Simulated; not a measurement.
SiGe$_{3}$ in space group P-4m2 (No. 115; Si on 1a, Ge on 2g, Ge on 1c), PBEsol in a plane-wave PAW code. The conduction-band minimum lies at R, with 2 equivalent valleys. Second derivatives d²E/dk² of the lowest band at one valley (eV·Å²), along Cartesian directions:

```csv
direction,d²E/dk²
[100],110.7
[010],37.41
[001],76.60
[110],74.14
[101],93.69
[011],56.55
```

### Question
Find the principal effective masses, the density-of-states mass and the conductivity mass.

### Answer
Off-diagonal terms follow from H_xy = H[110] − (H_xx + H_yy)/2, and m*/mₑ = 7.620 eV·Å² over each eigenvalue: 0.069, 0.099, 0.20. One valley's DOS mass (m₁m₂m₃)^(1/3) = 0.11, conductivity mass 3/(Σ 1/mᵢ) = 0.10 mₑ.

### Question
What effective density of states Nc follows at 300 K for parabolic valleys?

### Answer
Nc = 2.509e19 × 2 × (0.11)^(3/2) ≈ 1.8e18 cm⁻³.

The start of the workflow was typed in or built on a structure type; neither database checked (COD, Materials Project) lists it. Its standing as an ambient phase is unchecked. The PBEsol relaxation kept the symmetry of its start; of distortions, only those at the zone centre were tested. Scalar-relativistic: spin–orbit coupling is off unless named, which matters more the heavier the elements.

Potentials: the earlier of the program's two PAW sets. The files were generated under PBE; for other functionals the program regenerates the frozen cores, and for LDA and PBEsol the local potential too.

Edges and masses are those of Kohn–Sham bands, whose gap is no quasiparticle gap.
